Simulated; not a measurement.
An input:

Input:
```yaml
crystal:
  lattice:
    - [4.6870462937, 0.0, 0.0]
    - [0.0, 4.6870462937, 0.0]
    - [0.0, 0.0, 4.6870462937]
  atoms:
    - { symbol: Lu, position: [0.5, 0.0, 0.0] }
    - { symbol: Lu, position: [0.0, 0.5, 0.0] }
    - { symbol: Lu, position: [0.0, 0.0, 0.5] }
    - { symbol: Ga, position: [0.5, 0.5, 0.5] }
    - { symbol: C, position: [0.0, 0.0, 0.0] }
kpoints:
  mp_grid: { grid: [9, 9, 9] }
hamiltonian:
  xc: r2scan
  pseudopotentials: { kind: paw }
scf:
  occupations: { method: gaussian, width: 0.05 }
relax:
  f_tol: 0.01
  max_steps: 60
  cell: { stress_tol: 0.008 }
output: { eigenvalues: true }
```

How many symmetry operations and irreducible k-points will the run report?

48 operations, 35 of 729 k-points.

With a cutoff of 500 eV, how many plane waves at Γ?

2601.

It took roughly 80 core-seconds on shared server cores.

Space group Pm-3m (anti-perovskite). The workflow started from a Materials Project entry (that database holds measured and hypothetical structures alike); the Crystallography Open Database copy checked does not list it. Whether it is the stable phase at ambient conditions was not checked. The cell was relaxed with r²SCAN under the symmetry of its start; its stability against distortions is not shown here. Spin–orbit coupling is left out wherever it is not named.

Potentials: the later of the program's two PAW sets.

The program is a plane-wave DFT code.
